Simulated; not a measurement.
F in space group C2/m (No. 12; F on 4i, F on 4i) at seven volumes, plane-wave PAW PBEsol, shape and atoms relaxed at each. One row is withheld.

```csv
V (Å³/atom),P (GPa),gap on the k-mesh (eV)
17.127,0.14,2.95
17.692,?,?
18.256,0.03,3.03
18.821,0.01,3.07
19.385,-0.04,3.09
19.950,-0.05,3.12
20.515,-0.07,3.15
```

Problem. Fit the shown pressures and predict the withheld one.

Solution. P = (3/2)B₀(x^(7/2) − x^(5/2))[1 + (3/4)(B′ − 4)(x − 1)] with x = (V₀/V)^(2/3). Least squares on the six rows gives V₀ = 18.794 Å³/atom, B₀ = 1.1 GPa, B′ = 6.99. At V = 17.692, x = 1.0411 and P = 0.08 GPa. The run itself gave 0.09 GPa.

Problem. Do the same for the gap.

Solution. A parabola in y = ln(V/V₀) gives E_g = 3.06 + (1.1)y + (-1)y² eV; at y = -0.0604 that is 2.99 eV. The run gave 2.98 eV.

The workflow started from an entry of the Crystallography Open Database (COD, 23 K), which files this formula under 3 space groups. It is not the usual solid phase (space group No. 15). Symmetry was held in the PBEsol relaxation; whether a distortion lowers the energy is not shown. The substance is a gas or liquid at ambient conditions. The volume moved by 17 % from the start of the relaxation. A crystal of weakly bound molecules computed without a dispersion correction: the cell and the soft elastic constants depend strongly on that.

Potentials: the later of the program's two PAW sets.
